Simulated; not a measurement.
**MgPa (CsCl-type structure)**

Method: LDA, scalar-relativistic; collinear spin; PAW, 420 eV, Γ-centred 8×8×8 mesh, 0.05 eV Gaussian smearing. The datasets are the program's generated set soft_2.

```yaml
crystal:
  lattice:
    - [3.58984, 0.00000, 0.00000]
    - [0.00000, 3.58984, 0.00000]
    - [0.00000, 0.00000, 3.58984]
  atoms:
    - { symbol: Pa, position: [0.00000, 0.00000, 0.00000] }
    - { symbol: Mg, position: [0.50000, 0.50000, 0.50000] }
```

The start was a prototype's sites filled with these elements, not a measured cell.

Magnetic state: non-magnetic, site spin moments none.

The cell above was scaled in volume, its shape and atoms being fixed by the lattice's symmetry. Energies are counted from the cell above.

Cell and atoms are those of this level's equilibrium.

```json
{"V (Å³/atom)": "22.206", "ΔE (meV/atom)": "8.36", "P from the stress (GPa)": "3.04"}
{"V (Å³/atom)": "22.668", "ΔE (meV/atom)": "1.95", "P from the stress (GPa)": "1.43"}
{"V (Å³/atom)": "23.131", "ΔE (meV/atom)": "0.00", "P from the stress (GPa)": "-0.05"}
{"V (Å³/atom)": "23.594", "ΔE (meV/atom)": "2.13", "P from the stress (GPa)": "-1.39"}
{"V (Å³/atom)": "24.056", "ΔE (meV/atom)": "7.98", "P from the stress (GPa)": "-2.61"}
```

**Question.** Do the energies and the pressures agree? Compare −ΔE/ΔV between neighbouring points (1 meV/Å³ = 0.1602 GPa) with the mean of their pressures.

**Answer.** 
```tsv
interval (Å³/atom)	−ΔE/ΔV (GPa)	mean P (GPa)
22.21 to 22.67	2.2	2.2
22.67 to 23.13	0.7	0.7
23.13 to 23.59	-0.7	-0.7
23.59 to 24.06	-2.0	-2.0
```
They differ by 0.03 GPa at most.

**Question.** What do the two routes give for V0, B0 and B0′?

**Answer.** A third-order Birch–Murnaghan fit of the energies: V0 = 23.11 Å³/atom, B0 = 71 GPa, B0′ = 3.6. A polynomial of P in ln V, with B = −dP/d ln V at P = 0: V0 = 23.12 Å³/atom, B0 = 70 GPa, B0′ = 3.6.

B0·V0 = 70.8 GPa × 23.11 Å³ = 10.21 eV/atom sets the scale: near the minimum ΔE ≈ ½ B0 V0 x², with x = V/V0 − 1, and a pressure of 0.7 GPa squeezes the volume by about 1 %. At the ends of the curve: x = −3.9 % predicts 7.9 meV/atom and the run gives 8.4; x = +4.1 % predicts 8.5 meV/atom and the run gives 8.0. The curve is steeper than the parabola on the compressed side and flatter on the expanded side: the bulk modulus rises with pressure.

Spin–orbit coupling, which matters for such heavy elements, is left out. The starting moments died out; a magnetic state reached from other starts isn't excluded. The run is a metal.

Run times: 5 of the runs behind this (inputs of 2 atoms) took 1 to 1.2 s of wall time each (median 1.1 s), on 4 threads (processor not recorded). The program was a development build.
